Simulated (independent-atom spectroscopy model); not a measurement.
# Ion backscattering of Pr₃TiSb₅

Material: Pr₃TiSb₅, density 7.253 g/cm³ (from a DFT-relaxed cell). Calculated for a thin film: kinematic factor at the mean atomic weight, Rutherford cross section in the laboratory frame with L'Ecuyer screening, area = atoms × cross section. Energy loss, isotope splitting and nuclear resonances are left out, resolution is ideal, and atoms about as light as the ion give no peak.

Conditions: 2.3 MeV ⁴He ions, scattering angle 170°.

```tsv
energy (keV)	assignment	relative intensity	kinematic factor	cross section (b/sr)
1649	Ti	3.7	0.7170	0.474
2019	Sb	100.0	0.8776	2.56
2055	Pr	80.2	0.8933	3.42
```

**Question.** How do the shares of the listed intensity compare with the atomic fractions?

**Answer.** Sb: 54.4 % of the intensity, 55.6 % of the atoms; Pr: 43.6 % of the intensity, 33.3 % of the atoms; Ti: 2.0 % of the intensity, 11.1 % of the atoms. The Rutherford cross section grows roughly as Z².
